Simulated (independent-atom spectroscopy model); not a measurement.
Model calculation of the refractive index n = 1 − δ + i β from Henke atomic scattering factors, independent atoms; the tables cover 30 eV to 30 keV.

The intended calculation: Sm₂Ta₂Cl₂O₇, density 7.293 g/cm³, photon energy 9251.7 eV.

Question: This was typed. What does the program do?

```yaml
formula: Sm7Ta2Cl2O2
density: 7.293   # g/cm3
photon_energy: 9251.7   # eV
```

Answer: It runs and returns δ = 1.399e-05, β = 1.976e-06. The atom counts were typed in reverse order, Sm₇Ta₂Cl₂O₂ for Sm₂Ta₂Cl₂O₇. The sound input gives δ = 1.427e-05 and β = 1.315e-06.
